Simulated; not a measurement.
AlNi:
Space group Fm-3m (No. 225); a = b = c = 4.799 Å, α = β = γ = 90.00°

```csv
atom,site,symmetry,x,y,z
Ni,4a,m-3m,0.0000,0.0000,0.0000
Al,4b,m-3m,0.5000,0.5000,0.5000
```
(The calculation used a cell of 2 atoms; values per cell refer to that cell.)

Relaxed with PBEsol.

Q: Which orbitals make up the states near the Fermi level in plane-wave PAW PBEsol?

A: Within 0.5 eV of the Fermi level: Ni 3d 40 %, Al 3p 28 %, Ni 4s 17 %, Al 3s 12 %. Projections are on Löwdin-orthogonalised atomic valence shells; empty p or d shells of many metals are not among them.

Q: Tabulate the density of states.

A: States/eV per cell of 2 atoms, in 0.25 eV bins, energy from the Fermi level.

```
E (eV)  total  Ni 3d  Al 3p  Al 3s
------  -----  -----  -----  -----
-7.85    0.30   0.00   0.12   0.10
-7.60    0.32   0.01   0.13   0.11
-7.35    0.34   0.01   0.14   0.12
-7.10    0.36   0.01   0.15   0.12
-6.85    0.39   0.02   0.16   0.13
-6.60    0.41   0.02   0.17   0.14
-6.35    0.44   0.03   0.18   0.16
-6.10    0.47   0.04   0.19   0.17
-5.85    0.51   0.06   0.20   0.19
-5.60    0.59   0.08   0.21   0.23
-5.35    0.64   0.12   0.19   0.27
-5.10    0.80   0.20   0.18   0.35
-4.85    0.84   0.26   0.16   0.36
-4.60    0.63   0.22   0.13   0.24
-4.35    0.38   0.11   0.15   0.08
-4.10    0.54   0.19   0.21   0.10
-3.85    0.84   0.35   0.30   0.12
-3.60    1.41   0.61   0.59   0.14
-3.35    1.80   0.95   0.66   0.14
-3.10    2.89   1.98   0.73   0.10
-2.85    3.35   2.69   0.52   0.06
-2.60    3.41   3.01   0.32   0.03
-2.35    5.85   5.30   0.47   0.01
-2.10    2.89   2.72   0.13   0.00
-1.85    2.58   2.50   0.04   0.00
-1.60    4.28   4.17   0.05   0.02
-1.35    6.73   6.53   0.08   0.05
-1.10    1.99   1.64   0.18   0.04
-0.85    1.45   0.99   0.23   0.03
-0.60    1.28   0.75   0.28   0.07
-0.35    1.07   0.50   0.28   0.08
-0.10    0.77   0.30   0.22   0.08
0.15     0.82   0.29   0.24   0.12
0.40     0.87   0.28   0.28   0.14
0.65     0.80   0.23   0.29   0.13
0.90     0.78   0.20   0.31   0.13
1.15     0.84   0.20   0.35   0.16
1.40     0.85   0.18   0.39   0.16
1.65     0.93   0.16   0.48   0.15
1.90     0.95   0.14   0.52   0.14
2.15     0.93   0.13   0.52   0.13
2.40     0.88   0.12   0.51   0.12
2.65     0.87   0.11   0.50   0.11
2.90     0.83   0.09   0.49   0.10
3.15     0.80   0.08   0.48   0.09
3.40     0.76   0.08   0.46   0.08
3.65     0.73   0.07   0.44   0.07
3.90     0.70   0.06   0.42   0.06
4.15     0.66   0.05   0.39   0.05
4.40     0.62   0.05   0.37   0.04
4.65     0.59   0.04   0.35   0.04
```

The start of the workflow was typed in or built on a structure type; neither database checked (COD, Materials Project) lists it. It is not the phase usual at ambient conditions (space group No. 221). Symmetry was held in the PBEsol relaxation. At this level the phase is mechanically unstable. The workflow began spin-polarised and lost its moments.

Potentials: the earlier of the program's two PAW sets. The files were generated under PBE; for other functionals the program regenerates the frozen cores, and for LDA and PBEsol the local potential too.
